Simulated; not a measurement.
The relaxed structure here is a generated cell of Pt: the first start was made by placing the elements on the sites of a structure type, and the end was not matched to a known phase here, so it may be hypothetical. Known forms of Pt include space group No. 225.

The end point of a relaxation of Pt. Calculation: PBEsol (plane waves to 420 eV, PAW, scalar-relativistic).

```xyz
2
Lattice="0.0000 2.8442 2.8442 2.8442 0.0000 2.8442 2.8442 2.8442 0.0000" Properties=species:S:1:pos:R:3 pbc="T T T"
Pt     1.4221     1.4221     1.4221
Pt     0.0000     0.0000     0.0000
```

### Question
Find the space group and the Wyckoff positions (tolerance 0.01 Å).

### Answer
Space group Fd-3m, origin choice 1 (No. 227); a = b = c = 5.6885 Å, α = β = γ = 90.00°

```csv
atom,site,symmetry,x,y,z
Pt,8a,-43m,0.0000,0.0000,0.0000
```

This is the diamond type.

### Question
Give the shortest distances between elements (the closest pairs, up to four, under 3.6 Å).

### Answer
Pt–Pt 2.46 Å.

The volume per atom is 23.01 Å³ and the band gap comes out as no gap (metallic). The density of states at the Fermi level is about 2.6 states/eV/atom (0.05 eV Fermi–Dirac broadening, 14×14×14 k-mesh).

The run was not spin-polarised. A magnetic state may lie lower.

The run could not lose the symmetry of its start: the end is stationary, and may be a saddle point rather than a minimum.

All atoms sit on sites fixed by symmetry, so only the cell could relax.
